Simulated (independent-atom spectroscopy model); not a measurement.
**X-ray reflectivity of TaN / Al₂O₃ / GaP / GaN**

Model calculation of the specular X-ray reflectivity by Parratt recursion with Névot-Croce roughness and Henke factors; no beam divergence or background; θ is the grazing angle of incidence, not 2θ. Photon energy 6930.3 eV; layers from the top.

```tsv
layer	density (g/cm³)	thickness (nm)	roughness of its top (nm)
TaN	13.42	8.36	0.9
Al₂O₃	3.65	2.94	0.33
GaP	3.55	9.6	0.19
GaN	6.15	substrate	0.81
```

```
θ (°)  log₁₀ R
  0.1    -0.02
 0.15    -0.03
  0.2    -0.03
 0.25    -0.05
  0.3    -0.06
 0.35    -0.09
  0.4    -0.10
 0.45    -0.16
  0.5    -0.27
 0.55    -0.42
  0.6    -0.57
 0.65    -0.80
  0.7    -1.22
 0.75    -1.95
  0.8    -2.74
 0.85    -2.58
  0.9    -2.46
 0.95    -2.24
    1    -2.08
 1.05    -2.07
  1.1    -2.22
 1.15    -2.49
  1.2    -2.85
 1.25    -3.23
  1.3    -3.67
 1.35    -4.14
  1.4    -3.73
 1.45    -3.36
  1.5    -3.22
 1.55    -3.22
  1.6    -3.30
 1.65    -3.41
  1.7    -3.52
 1.75    -3.64
  1.8    -3.80
 1.85    -3.99
  1.9    -4.13
 1.95    -4.20
    2    -4.21
 2.05    -4.21
  2.1    -4.20
 2.15    -4.20
  2.2    -4.23
 2.25    -4.30
  2.3    -4.41
 2.35    -4.54
  2.4    -4.67
 2.45    -4.77
  2.5    -4.83
 2.55    -4.86
  2.6    -4.87
 2.65    -4.89
  2.7    -4.92
 2.75    -4.97
  2.8    -5.01
 2.85    -5.06
  2.9    -5.10
 2.95    -5.14
    3    -5.18
 3.05    -5.21
```

The reflectivity stays below one half from 0.55° on. Away from its ends the grid shows 2 minima deeper than 0.02 in log₁₀ R, and log₁₀ R is -5.2 at 3.05°.
